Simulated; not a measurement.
The relaxed structure here is a generated cell of Hf3N4: the first start was made by a random draw of sites in a space group, and the end was not matched to a known phase here, so it may be hypothetical.

A relaxed structure of Hf3N4. These are r2SCAN (plane waves to 500 eV, PAW, scalar-relativistic) values and carry that method's errors.

```
CELL_PARAMETERS angstrom
      0.00000     4.57143     4.57143
      4.57143     0.00000     4.57143
      4.57143     4.57143     0.00000
ATOMIC_POSITIONS crystal
  Hf 0.75000 0.75000 0.75000
  Hf 0.25000 0.25000 0.25000
  Hf 0.00000 0.00000 0.00000
  N  0.87521 0.37438 0.87521
  N  0.87521 0.87521 0.87521
  N  0.37438 0.87521 0.87521
  N  0.87521 0.87521 0.37438
```

Task: Determine the symmetry and give the standard cell with its independent sites.

Result: Space group F-43m (No. 216); a = b = c = 9.143 Å, α = β = γ = 90.00°

```json
[
 {"atom": "Hf", "site": "4c", "symmetry": "-43m", "x": "0.2500", "y": "0.2500", "z": "0.2500"},
 {"atom": "Hf", "site": "4d", "symmetry": "-43m", "x": "0.7500", "y": "0.7500", "z": "0.7500"},
 {"atom": "Hf", "site": "4a", "symmetry": "-43m", "x": "0.0000", "y": "0.0000", "z": "0.0000"},
 {"atom": "N", "site": "16e", "symmetry": ".3m", "x": "0.1248", "y": "0.1248", "z": "0.1248"}
]
```

Task: Give the shortest distances between elements (the closest pairs, up to four, under 3.6 Å).

Result: Hf–N 1.98 Å; N–N 3.23 Å.

| Item | Result |
|---|---|
| Volume per atom | 27.30 Å³ |
| Density | 5.14 g/cm³ |
| Band gap | no gap: a half-metal at this level (one spin channel is gapped at the Fermi level) |
| Density of states at the Fermi level | about 0.49 states/eV/atom (0.05 eV Fermi–Dirac broadening, 9×9×9 k-mesh) |
| Magnetic moment | net 0.00 μB/atom, spin-polarised, with the moment of one Hf (−1.8 μB, site 4d) opposite to those of the N atoms (+0.5 μB each) |

Spin state reached: compensated, with Hf and N moments antiparallel (net 0.00 μB/atom); other spin orders were not run from this start.

The run could not lose the symmetry of its start, so the end can be a saddle point. The Hf on site 4d is unbonded, in a void with its nearest N 3.79 Å away; the low density and the magnetism belong to this unusual structure, not to the known phases of Hf3N4.
